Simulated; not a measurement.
Given:

MoP$_{2}$:
```
MoP2
1.0
    1.56203    -5.56985     0.00000
    1.56203     5.56985     0.00000
    0.00000     0.00000     4.95365
Mo P
2 4
Direct
  0.90677   0.09323   0.49775
  0.09323   0.90677   0.99775
  0.56991   0.43009   0.37987
  0.43009   0.56991   0.87987
  0.29681   0.70319   0.19739
  0.70319   0.29681   0.69739
```

This is the PBEsol-relaxed structure.

All from PBEsol in a plane-wave PAW code, unless another level is named. Give the electronic character.

metallic (no gap).

Give the formation energy from the elements (no fitted shifts).

-0.64 eV/atom.

Next, the density of states at the Fermi level?

0.18 states/eV per atom (mean over ±0.08 eV).

Next, the gap with spin–orbit coupling?

none (metallic).

Space group Cmc2_1. The first step of the workflow began from a Materials Project structure, measured or hypothetical; the Crystallography Open Database copy checked does not list it. Its standing as an ambient phase is unchecked. Symmetry was held in the PBEsol relaxation; of distortions, only those at the zone centre were tested. No spin polarisation was allowed. The references are the lowest solids computed at this level, not always the standard phases. Scalar-relativistic: spin–orbit coupling is off unless named, which matters more the heavier the elements.

Potentials: the earlier of the program's two PAW sets. The files were generated under PBE; for other functionals the program regenerates the frozen cores, and for LDA and PBEsol the local potential too.
